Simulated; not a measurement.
The relaxed structure here is a generated cell of WS2: the first start was made by a random draw of sites in a space group, and the end was not matched to a known phase here, so it may be hypothetical. Known forms of WS2 include space group No. 194.

A relaxed structure of WS$_{2}$. Space group Immm (No. 71). Method: r2SCAN (plane waves to 500 eV, PAW, scalar-relativistic).

```xyz
3
Lattice="-1.6306 2.2414 3.1976 1.6306 -2.2414 3.1976 1.6306 2.2414 -3.1976" Properties=species:S:1:pos:R:3 pbc="T T T"
S      1.6306     0.0000     1.8620
S      0.0000     2.2414     1.3356
W      0.0000     0.0000     0.0000
```

| Quantity | Value |
|---|---|
| Volume per atom | 15.58 Å³ |
| Band gap | no gap (metallic) |
| Density of states at the Fermi level | about 0.30 states/eV/atom (0.05 eV Fermi–Dirac broadening, 18×18×18 k-mesh) |
| Shortest distances | S–W 2.48 Å; S–S 2.67 Å; W–W 3.26 Å |
| k-mesh | 18×18×18 |

Band energies at high-symmetry points (eV from the Fermi level; labels of this space group; no spin-orbit coupling), from −5 eV up to 3.0 eV:

```csv
point,energies
Γ,-2.53 -2.43 -0.63 -0.39 -0.10
X,-3.68 -2.40 -2.18 -2.05 -0.18 0.63 1.92
F2,-4.07 -3.79 -2.44 -0.42 1.17 1.74 2.89
Σ0,-4.07 -3.79 -2.44 -0.42 1.17 1.74 2.89
Y0,-3.52 -2.94 -2.34 -1.75 0.16 0.90 1.76 1.78
U0,-3.52 -2.94 -2.34 -1.75 0.16 0.90 1.76 1.78
R,-4.30 -2.35 -1.33 2.31 2.37
W,-3.25 -3.21 -0.63 -0.21 1.24 2.43
```

No spin polarisation in the result.

The run could not lose the symmetry of its start: the end is stationary, and may be a saddle point rather than a minimum.
